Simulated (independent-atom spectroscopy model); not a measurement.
## Ion backscattering of ScTlS₂O₈

Material: ScTlS₂O₈, density 3.791 g/cm³ (from a DFT-relaxed cell). Calculated for a thin film: kinematic factor at the mean atomic weight, Rutherford cross section in the laboratory frame with L'Ecuyer screening, area = atoms × cross section. Energy loss, isotope splitting and nuclear resonances are left out, resolution is ideal, and atoms about as light as the ion give no peak.

Conditions: 2 MeV ⁷Li ions, scattering angle 170°.

```
energy (keV)  assignment  relative intensity  kinematic factor  cross section (b/sr)
         309           O                 5.3            0.1544                 0.124
         827           S                 7.3            0.4135                 0.686
        1071          Sc                 6.6            0.5354                  1.24
        1745          Tl               100.0            0.8726                  18.9
```

Question: How do the shares of the listed intensity compare with the atomic fractions?

Answer: Tl: 84.0 % of the intensity, 8.3 % of the atoms; S: 6.1 % of the intensity, 16.7 % of the atoms; Sc: 5.5 % of the intensity, 8.3 % of the atoms; O: 4.4 % of the intensity, 66.7 % of the atoms. The Rutherford cross section grows roughly as Z².
